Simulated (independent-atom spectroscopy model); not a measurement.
## X-ray reflectivity of MoS₂ / Cu / GaAs

Model calculation of the specular X-ray reflectivity by Parratt recursion with Névot-Croce roughness and Henke factors; no beam divergence or background; θ is the grazing angle of incidence, not 2θ. Photon energy 8047.8 eV; layers from the top.

```csv
layer,density (g/cm³),thickness (nm),roughness of its top (nm)
MoS₂,4.66,24.5,0.31
Cu,8.88,20.3,0.78
GaAs,5.32,substrate,0.95
```

```
θ (°)  log₁₀ R
 0.07    -0.01
 0.09    -0.01
 0.11    -0.02
 0.13    -0.02
 0.15    -0.03
 0.17    -0.03
 0.19    -0.04
 0.21    -0.04
 0.23    -0.05
 0.25    -0.07
 0.27    -0.09
 0.29    -0.13
 0.31    -0.25
 0.33    -1.26
 0.35    -0.40
 0.37    -0.26
 0.39    -0.45
 0.41    -0.96
 0.43    -0.90
 0.45    -1.38
 0.47    -1.32
 0.49    -1.13
 0.51    -1.46
 0.53    -2.61
 0.55    -2.11
 0.57    -1.91
 0.59    -2.19
 0.61    -2.12
 0.63    -1.85
 0.65    -1.90
 0.67    -2.35
 0.69    -4.20
 0.71    -2.70
 0.73    -2.40
 0.75    -2.52
 0.77    -2.70
 0.79    -2.55
 0.81    -2.46
 0.83    -2.66
 0.85    -3.41
```

The reflectivity stays below one half from 0.39° on. Away from its ends the grid shows 7 minima deeper than 0.02 in log₁₀ R, and log₁₀ R is -3.4 at 0.85°.
